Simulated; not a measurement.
Input:

Input:
```yaml
crystal:
  lattice:
    - [3.6500001196, 0.0, 0.0]
    - [-1.8250000598, 3.1609928274, 0.0]
    - [0.0, 0.0, 5.73415]
  atoms:
    - { symbol: Y, position: [0.3333333333, 0.6666666667, 0.75] }
    - { symbol: Y, position: [0.6666666667, 0.3333333333, 0.25] }
kpoints:
  mp_grid: { grid: [10, 10, 6] }
hamiltonian:
  xc: r2scan
  dispersion: d4
  pseudopotentials: { paw: { folder: ./paw }, kind: paw }
scf:
  occupations: { method: gaussian, width: 0.1 }
relax:
  f_tol: 0.02
  max_steps: 150
  cell: {}
output: { eigenvalues: true }
```

Output (shortened):

```
Pseudopotential: Y, paw, valence charge 11
Functional definition: r2SCAN
Crystal: 2 atoms, lattice volume = 66.158 Å³
Basis set: ecut = 500 eV, 1701 PW (Γ), exchange–correlation on 108×108×180 points (64 copies of the dense FFT grid, shifted against one another)
Bands: 15, of which v1, the nominal top of the filled ones, is band 11 counted from 1 (10 counted from 0)
Symmetry: 24 space group operations
Space group: P63/mmc (ITA 194), of the structure as read, at distance tolerance 4.0e-5 Å
k-points: 56 of 600
iter 1 solved again at ethr=1.17e-3 eV; its pass at ethr=3.10e-3 eV (dr2=2.57e-1 eV) is discarded
SCF iter   1: F=—  HF=-7719.539341 eV  |F-HF|=—  |Δ(HF+E_count)|=         —  Δρ=1.65e-2  dr2=2.54e-1  dr2_τ=3.30e-3  ethr=1.17e-3  ⟨swp⟩=1.0  Hψ=5002  notcnv=0
preconditioner: auto → Kerker (q_TF=auto, 2.271 Å⁻¹)
SCF iter   2: F=—  HF=-7719.622674 eV  |F-HF|=—  |Δ(HF+E_count)|=   8.33e-2  Δρ=1.11e-2  dr2=1.18e-1  dr2_τ=1.33e-3  ethr=1.16e-3  ⟨swp⟩=2.9  Hψ=1489  notcnv=0
SCF iter   3: F=—  HF=-7719.608965 eV  |F-HF|=—  |Δ(HF+E_count)|=   1.37e-2  Δρ=1.82e-3  dr2=1.45e-3  dr2_τ=3.59e-4  ethr=5.37e-4  ⟨swp⟩=2.0  Hψ=1531  notcnv=0
SCF iter   4: F=—  HF=-7719.609996 eV  |F-HF|=—  |Δ(HF+E_count)|=   1.03e-3  Δρ=4.68e-4  dr2=1.55e-4  dr2_τ=3.95e-6  ethr=6.60e-6  ⟨swp⟩=2.6  Hψ=1413  notcnv=0
SCF iter   5: F=—  HF=-7719.610076 eV  |F-HF|=—  |Δ(HF+E_count)|=   7.98e-5  Δρ=6.89e-5  dr2=3.00e-6  dr2_τ=4.07e-7  ethr=7.07e-7  ⟨swp⟩=3.0  Hψ=1451  notcnv=0
SCF iter   6: F=—  HF=-7719.610079 eV  |F-HF|=—  |Δ(HF+E_count)|=   3.42e-6  Δρ=1.63e-5  dr2=2.82e-7  dr2_τ=9.88e-9  ethr=1.36e-8  ⟨swp⟩=2.9  Hψ=1430  notcnv=0
SCF iter   7: F=-7719.610080 eV  HF=-7719.610080 eV  |F-HF|=1.44e-8  |Δ(HF+E_count)|=   1.28e-7  Δρ=6.14e-6  dr2=2.60e-8  dr2_τ=9.93e-10  ethr=4.55e-10  ⟨swp⟩=5.0  Hψ=3675  notcnv=0
SCF 1 converged in 7 iterations: F = -7719.610080 eV  dr2 = 2.60e-8
relax step   1: F+E_penalty+E_count = -7719.61007963 eV  Δ(F+E_penalty+E_count) = +0.000e0 eV  max|allowed force component| = 3.932e-17 eV/Å  Δτ_max = 0.0000 Å  P = +0.087 GPa  Ω = 66.158 Å³  (7 SCF iters, dr2 threshold 1.00e-7 eV, accepted)
Crystal: 2 atoms, lattice volume = 66.295 Å³
iter 1 solved again at ethr=1.04e-6 eV; its pass at ethr=3.10e-3 eV (dr2=2.29e-4 eV) is discarded
SCF iter   1: F=—  HF=-7719.608193 eV  |F-HF|=—  |Δ(HF+E_count)|=         —  Δρ=6.35e-4  dr2=2.11e-4  dr2_τ=2.71e-3  ethr=1.04e-6  ⟨swp⟩=2.9  Hψ=6269  notcnv=0
preconditioner: auto → Kerker (q_TF=auto, 2.270 Å⁻¹)
SCF iter   2: F=—  HF=-7719.613255 eV  |F-HF|=—  |Δ(HF+E_count)|=   5.06e-3  Δρ=2.14e-4  dr2=2.54e-5  dr2_τ=7.75e-6  ethr=9.59e-7  ⟨swp⟩=2.0  Hψ=1477  notcnv=0
SCF iter   3: F=—  HF=-7719.613265 eV  |F-HF|=—  |Δ(HF+E_count)|=   9.54e-6  Δρ=1.43e-4  dr2=1.33e-5  dr2_τ=2.92e-7  ethr=1.15e-7  ⟨swp⟩=1.0  Hψ=840  notcnv=0
SCF iter   4: F=—  HF=-7719.613275 eV  |F-HF|=—  |Δ(HF+E_count)|=   1.04e-5  Δρ=2.62e-5  dr2=6.64e-7  dr2_τ=1.99e-8  ethr=6.03e-8  ⟨swp⟩=2.5  Hψ=1405  notcnv=0
SCF iter   5: F=-7719.613275 eV  HF=-7719.613275 eV  |F-HF|=2.91e-9  |Δ(HF+E_count)|=   1.15e-7  Δρ=1.38e-5  dr2=1.85e-7  dr2_τ=3.39e-9  ethr=9.09e-10  ⟨swp⟩=5.1  Hψ=3480  notcnv=0
SCF 2 converged in 5 iterations: F = -7719.613275 eV  dr2 = 1.85e-7
relax step   2: F+E_penalty+E_count = -7719.61327535 eV  Δ(F+E_penalty+E_count) = -3.196e-3 eV  max|allowed force component| = 8.558e-17 eV/Å  Δτ_max = 0.0000 Å  P = -0.044 GPa  Ω = 66.295 Å³  energy of the carried Pulay correction = -2.936e-5 eV  (5 SCF …
Crystal: 2 atoms, lattice volume = 66.174 Å³
iter 1 solved again at ethr=5.04e-8 eV; its pass at ethr=3.10e-3 eV (dr2=1.11e-5 eV) is discarded
SCF iter   1: F=—  HF=-7719.613005 eV  |F-HF|=—  |Δ(HF+E_count)|=         —  Δρ=1.64e-4  dr2=1.28e-5  dr2_τ=2.01e-4  ethr=5.04e-8  ⟨swp⟩=3.0  Hψ=6194  notcnv=0
preconditioner: auto → Kerker (q_TF=auto, 2.271 Å⁻¹)
SCF iter   2: F=—  HF=-7719.613413 eV  |F-HF|=—  |Δ(HF+E_count)|=   4.08e-4  Δρ=5.82e-5  dr2=2.10e-6  dr2_τ=5.63e-7  ethr=5.04e-8  ⟨swp⟩=2.0  Hψ=1477  notcnv=0
SCF iter   3: F=—  HF=-7719.613414 eV  |F-HF|=—  |Δ(HF+E_count)|=   7.41e-7  Δρ=4.11e-5  dr2=1.19e-6  dr2_τ=2.48e-8  ethr=9.55e-9  ⟨swp⟩=1.0  Hψ=840  notcnv=0
SCF iter   4: F=-7719.613415 eV  HF=-7719.613415 eV  |F-HF|=4.67e-9  |Δ(HF+E_count)|=   8.98e-7  Δρ=7.02e-6  dr2=4.85e-8  dr2_τ=1.82e-9  ethr=4.39e-10  ⟨swp⟩=3.0  Hψ=3528  notcnv=0
SCF 3 converged in 4 iterations: F = -7719.613415 eV  dr2 = 4.85e-8
relax step   3: F+E_penalty+E_count = -7719.61341482 eV  Δ(F+E_penalty+E_count) = -1.395e-4 eV  max|allowed force component| = 4.395e-17 eV/Å  Δτ_max = 0.0000 Å  P = +0.021 GPa  Ω = 66.174 Å³  energy of the carried Pulay correction = -1.305e-5 eV  (4 SCF …
Crystal: 2 atoms, lattice volume = 66.174 Å³
iter 1 solved again at ethr=3.34e-8 eV; its pass at ethr=3.10e-3 eV (dr2=7.35e-6 eV) is discarded
SCF iter   1: F=—  HF=-7719.613432 eV  |F-HF|=—  |Δ(HF+E_count)|=         —  Δρ=2.36e-5  dr2=7.65e-8  dr2_τ=3.13e-7  ethr=3.34e-8  ⟨swp⟩=3.7  Hψ=6487  notcnv=0
preconditioner: auto → Kerker (q_TF=auto, 2.271 Å⁻¹)
SCF iter   2: F=—  HF=-7719.613432 eV  |F-HF|=—  |Δ(HF+E_count)|=   1.99e-7  Δρ=1.28e-5  dr2=3.95e-8  dr2_τ=2.19e-8  ethr=3.48e-10  ⟨swp⟩=2.3  Hψ=1445  notcnv=0
SCF iter   3: F=—  HF=-7719.613432 eV  |F-HF|=—  |Δ(HF+E_count)|=   1.01e-7  Δρ=1.79e-6  dr2=2.28e-9  dr2_τ=3.88e-10  ethr=1.79e-10  ⟨swp⟩=2.5  Hψ=1444  notcnv=0
SCF iter   4: F=—  HF=-7719.613432 eV  |F-HF|=—  |Δ(HF+E_count)|=   2.73e-9  Δρ=5.51e-7  dr2=1.99e-10  dr2_τ=1.70e-11  ethr=1.04e-11  ⟨swp⟩=3.0  Hψ=1457  notcnv=0
SCF iter   5: F=-7719.613432 eV  HF=-7719.613432 eV  |F-HF|=1.82e-12  |Δ(HF+E_count)|=  1.43e-10  Δρ=8.42e-8  dr2=3.83e-12  dr2_τ=5.33e-13  ethr=1.00e-12  ⟨swp⟩=3.9  Hψ=3921  notcnv=0
SCF 4 converged in 5 iterations: F = -7719.613432 eV  dr2 = 3.83e-12
relax step   4: F+E_penalty+E_count = -7719.61343211 eV  Δ(F+E_penalty+E_count) = -1.729e-5 eV  max|allowed force component| = 4.857e-17 eV/Å  Δτ_max = 0.0000 Å  P = +0.021 GPa  Ω = 66.174 Å³  stress off target by 2.47e-2 GPa  SCF on the basis re-selected at …
basis re-selected at this cell: Δ(F+E_penalty+E_count) = -1.729e-5 eV, ΔP = +0.000 GPa vs the last step
the relaxation is at rest under the 24 symmetry operations that the run kept from its start: a minimum is not shown …
SCF converged after 5 iterations
Stability not checked: this state was not tested for a lower state beside it, because too few of the mixer's solves of this state at the end of the SCF gave a …
Free energy (F): -7719.613432 eV
Harris-Foulkes:  -7719.613432 eV  (|F-HF|=1.82e-12)
Internal energy: -7719.598249 eV  (E = F + TS)
E sigma→0 (E₀):  -7719.605841 eV
Entropy (-TS):   -0.015183 eV (-7.591 meV/atom)
Fermi energy:    9.313340 eV
--- Per-component energies (eV) ---
  E_band       = -261.126289
  E_kinetic    = 629.168891
  E_local      = -1207.441327  (includes V_loc(G=0)·N_el)
  E_nonlocal   = 53.357574
  E_hartree    = 381.889923
  E_xc         = -345.943533
  E_vxc        = -457.730138  (∫ρ·V_xc dr)
  E_paw        = -5663.402953  (= ΣΔE_a)
  E_vpaw       = -67.302500  (= ΣTr[D̂ρ^β])
  E_aug_tail   = 0.000010  (compensation charges beyond the density's cutoff)
  E_vtau       = 25.041367  (kinetic-family band-sum trace: ∫τ·v_τ [+ j·A + Jᵃ·Aᵃ] dr)
  E_ewald      = -1566.770131
  E_disp       = -0.148798  (pairwise vdW)
  E_core_change = -0.307905  (= ΣΔE_core)
  E_smearing   = -0.015183  (= −TS)
  E_closure    = 0.000000  (closes the sum)
  Σ components = -7719.613432   (vs F -7719.613432, Δ=0.00e0)
  [band-id]    e_kinetic+e_local+e_nonlocal+2·e_hartree+e_vxc+e_vpaw+e_augmentation_tail+e_vtau = -261.126277   (vs E_band -261.126289, Δ=1.23e-5)
--- Forces (eV/Å), atoms counted from 1 ---
  atom   1  Y      0.00000000     0.00000000     0.00000000
  atom   2  Y      0.00000000     0.00000000     0.00000000
  max |Σ_I F_I| component: 2.78e-17 eV/Å
--- Stress (GPa, compression-positive) ---
        0.019567       0.000000       0.000000
        0.000000       0.019567       0.000000
        0.000000       0.000000       0.024713
  P = ⅓ Tr σ = 0.0213 GPa (0.213 kbar)
--- Band table (eV; the first three rows and the last of 56) ---
  k-point 0: bands = ["-34.8786", "-34.7962", "-14.5294", "-14.0284", "-14.0284", "-13.9309", "-13.9309", "-13.8967", "4.4139", "7.4620", "10.2104", "11.2649", "11.2649", "11.7572", "11.9624"]
  k-point 1: bands = ["-34.8731", "-34.8018", "-14.4893", "-14.0219", "-14.0219", "-13.9416", "-13.9374", "-13.9374", "4.6067", "7.3086", "10.0861", "11.1583", "11.1583", "11.5540", "11.7843"]
  k-point 2: bands = ["-34.8582", "-34.8170", "-14.3782", "-14.0623", "-14.0042", "-14.0042", "-13.9554", "-13.9554", "5.1522", "6.7660", "10.0765", "11.0382", "11.0742", "11.0742", "11.4408"]
  k-point 55: bands = ["-34.7995", "-34.7995", "-14.3981", "-14.3981", "-14.2145", "-14.2145", "-13.9956", "-13.9956", "8.5951", "8.5951", "9.3103", "9.3103", "9.7206", "9.7206", "12.3353"]
--- Relaxed structure (3 steps of the walk, 3 accepted, 1 SCFs on fresh bases) ---
  F+E_penalty+E_count = -7719.61343211 eV   max|allowed force component| = 4.857e-17 eV/Å   (the final SCF, on the basis selected at the relaxed cell)
  cell:  # Å, volume = 66.1735 Å³
    - [3.673895974378304, 0.0, 0.0]
    - [-1.836947987189152, 3.1816872446729945, 0.0]
    - [0.0, 0.0, 5.661089321604151]
  atoms:
    - { symbol: Y, position: [0.33333333333333326, 0.6666666666666665, 0.75] }
    - { symbol: Y, position: [0.6666666666666666, 0.33333333333333326, 0.25] }
```

Cost: around 26 core-seconds (rough) on shared cores.

Space group P6_3/mmc (hcp (Mg type)). The cell was relaxed with r²SCAN+D4 under the symmetry of its start. The run is not spin-polarised. The pairwise dispersion correction was not fitted to metals. Spin–orbit coupling is left out wherever it is not named.

Potentials: the earlier of the program's two PAW sets. The files were generated under PBE; for other functionals the program regenerates the frozen cores, and for LDA and PBEsol the local potential too.

The program is a plane-wave DFT code.
